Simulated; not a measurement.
With the unnamed program at the LDA level (PAW), GaSe in the trigonal phase (R3m; Ga on 3a, Ga on 3a, Se on 3a, Se on 3a) relaxes to a = 3.714 Å, c = 23.451 Å. Ga on 3a has 3 nearest neighbours from 2.44 Å (trigonal pyramidal); Ga on 3a has 3 nearest neighbours from 2.44 Å (trigonal pyramidal); Se on 3a has 3 nearest neighbours from 2.44 Å (trigonal pyramidal); Se on 3a has 3 nearest neighbours from 2.44 Å (trigonal pyramidal). Its formation energy from the elements is -0.55 eV/atom, with no fitted shifts.

It is gapped at this level: 0.78 eV (direct). The valence maximum lies at T and the conduction minimum at T. The electron mass is 0.083, 0.11, 0.11 mₑ (principal values). The hole mass is 0.071, 1.4, 1.4 mₑ (principal values).

The first step of the workflow began from a Materials Project structure, measured or hypothetical; the Crystallography Open Database copy checked does not list it. It is not the phase usual at ambient conditions (space group No. 194). The cell was relaxed with LDA under the symmetry of its start; its stability against distortions is not shown here. A crystal of weakly bound layers computed without a dispersion correction: the cell and the soft elastic constants depend strongly on that. The references are the lowest solids computed at this level, not always the standard phases. Spin–orbit coupling is left out wherever it is not named.

Potentials: the earlier of the program's two PAW sets. The files were generated under PBE; for other functionals the program regenerates the frozen cores, and for LDA and PBEsol the local potential too.
